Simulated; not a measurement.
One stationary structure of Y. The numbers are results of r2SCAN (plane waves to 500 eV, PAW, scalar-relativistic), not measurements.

```xyz
2
Lattice="3.6826 0.0000 0.0000 -1.8413 3.1892 0.0000 0.0000 0.0000 5.6985" Properties=species:S:1:pos:R:3 pbc="T T T"
Y      0.0000     2.1261     4.2739
Y      1.8413     1.0631     1.4246
```

Q: Find the space group and the Wyckoff positions (tolerance 0.01 Å).

A: Space group P6₃/mmc (No. 194); a = b = 3.6826 Å, c = 5.6985 Å, α = β = 90.00°, γ = 120.00°

| atom | site | symmetry | x | y | z |
|---|---|---|---|---|---|
| Y | 2d | -6m2 | 0.6667 | 0.3333 | 0.2500 |

This is the hcp (Mg type).

Q: Give the shortest distances between elements (the closest pairs, up to four, under 3.6 Å).

A: Y–Y 3.56 Å.

```json
{
 "volume_per_atom": "33.46 Å³",
 "band_gap": "no gap (metallic)",
 "Density of states at the Fermi level": "about 1.8 states/eV/atom (0.05 eV Fermi–Dirac broadening, 15×15×8 k-mesh)"
}
```

No spin polarisation in the result.

The run could not lose the symmetry of its start; a randomly shaken copy of 2 atoms returns to this structure.

All atoms sit on sites fixed by symmetry, so only the cell could relax.
